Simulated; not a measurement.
SnO2 (rutile, P4_2/mnm) under volume change, DFT-PBEsol with PAW potentials, shape and atoms relaxed at each volume.

```csv
V (Å³/atom),E − E(relaxed) (meV/atom),P (GPa),gap on the k-mesh (eV)
11.080,69.9,22.48,1.97
11.446,29.1,13.60,1.59
11.811,[?],[?],[?]
12.176,0.0,0.00,0.92
12.542,5.9,-5.09,0.64
12.907,22.4,-9.23,0.39
13.272,[?],[?],[?]
```

Question: Fill in the missing entries.

Answer: 
- 13.272, E − E(relaxed) (meV/atom): 47.3
- 13.272, P (GPa): -12.50
- 13.272, gap on the k-mesh (eV): 0.20
- 11.811, E − E(relaxed) (meV/atom): 6.8
- 11.811, P (GPa): 6.18
- 11.811, gap on the k-mesh (eV): 1.24

Question: What does a third-order Birch–Murnaghan fit give for V₀, B₀ and B′?

Answer: V₀ = 12.18 Å³/atom, B₀ = 185 GPa, B′ = 5.5.

Question: How does the gap respond to pressure near equilibrium?

Answer: dE_g/d ln V ≈ -9.8 eV, so dE_g/dP = −(dE_g/d ln V)/B₀ ≈ 53 meV/GPa (for the gap sampled on this mesh).

The PBEsol relaxation kept the symmetry of its start. Scalar-relativistic: spin–orbit coupling is off unless named, which matters more the heavier the elements.

Potentials: the later of the program's two PAW sets.
